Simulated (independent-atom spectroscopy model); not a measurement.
Model calculation of the specular X-ray reflectivity by Parratt recursion with Névot-Croce roughness and Henke factors; no beam divergence or background; θ is the grazing angle of incidence, not 2θ. Photon energy 8047.8 eV (λ = 1.5406 Å).

Q: A film of Fe lies on GaAs (density 5.32 g/cm³, roughness 0.79 nm). What thickness, density and surface roughness give this curve?

(θ (°), log₁₀ R): (0.070, -0.02), (0.090, -0.03), (0.110, -0.04), (0.130, -0.04), (0.150, -0.05), (0.170, -0.06), (0.190, -0.07), (0.210, -0.08), (0.230, -0.09), (0.250, -0.11), (0.270, -0.12), (0.290, -0.15), (0.310, -0.18), (0.330, -0.24), (0.350, -0.34), (0.370, -0.52), (0.390, -0.73), (0.410, -0.93), (0.430, -1.05), (0.450, -1.25), (0.470, -1.31), (0.490, -1.41), (0.510, -1.60), (0.530, -1.62), (0.550, -1.67), (0.570, -1.85), (0.590, -1.93), (0.610, -1.90), (0.630, -2.00), (0.650, -2.18), (0.670, -2.17), (0.690, -2.15), (0.710, -2.28), (0.730, -2.44), (0.750, -2.39), (0.770, -2.37), (0.790, -2.51), (0.810, -2.65), (0.830, -2.60), (0.850, -2.57), (0.870, -2.70), (0.890, -2.85), (0.910, -2.80), (0.930, -2.76), (0.950, -2.86), (0.970, -3.02), (0.990, -2.99), (1.010, -2.93), (1.030, -3.01), (1.050, -3.16), (1.070, -3.18), (1.090, -3.11), (1.110, -3.14), (1.130, -3.28), (1.150, -3.34), (1.170, -3.28), (1.190, -3.28), (1.210, -3.39), (1.230, -3.49), (1.250, -3.45)

A: The curve was made with thickness 49 nm, density 6.93 g/cm³ and roughness 0.31 nm. In a fit the fringe spacing fixes the thickness, the fringe contrast, and the critical angle where the film's is the higher one, the density, and the decay at high angle the roughness. Three successive clear minima on this grid, from 1.07° to 1.23°, give λ/(2Δsin θ) ≈ 55 nm without a refraction correction.
